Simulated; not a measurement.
A starting guess for Zr₂GeB₂:

```xyz
5
Lattice="3.0767 0.0000 0.0000 -1.5383 2.6645 0.0000 0.0000 0.0000 7.9291" Properties=species:S:1:pos:R:3 pbc="T T T"
Zr     0.0000     1.7763     5.5456
Zr     0.0000     1.7763     2.3835
Ge     0.0000     0.0000     0.0000
B      0.0000     0.0000     3.9646
B      1.5383     0.8882     3.9646
```

Question: What pressure and largest force component does DFT-r²SCAN with PAW potentials find here?

Answer: 21.0 GPa and 3.37 eV/Å.

Question: Cell and atoms are relaxed under the start's symmetry. What changes?

Answer: The volume grows by 7.6 % and the energy changes by -149 meV/atom; space group P-6m2. Structure at the end of this first relaxation, on a coarse k-mesh:
```xyz
5
Lattice="3.2020 0.0000 0.0000 -1.6010 2.7730 0.0000 0.0000 0.0000 7.8782" Properties=species:S:1:pos:R:3 pbc="T T T"
Zr     0.0000     1.8487     5.6463
Zr     0.0000     1.8487     2.2318
Ge     0.0000     0.0000     0.0000
B      0.0000     0.0000     3.9391
B      1.6010     0.9243     3.9391
```

The start of the workflow was typed in or built on a structure type; neither database checked (COD, Materials Project) lists it. Whether it is the stable phase at ambient conditions was not checked. Symmetry was held in the r²SCAN relaxation; its stability against distortions is not shown here. The run is not spin-polarised.

Potentials: the earlier of the program's two PAW sets. The files were generated under PBE; for other functionals the program regenerates the frozen cores, and for LDA and PBEsol the local potential too.
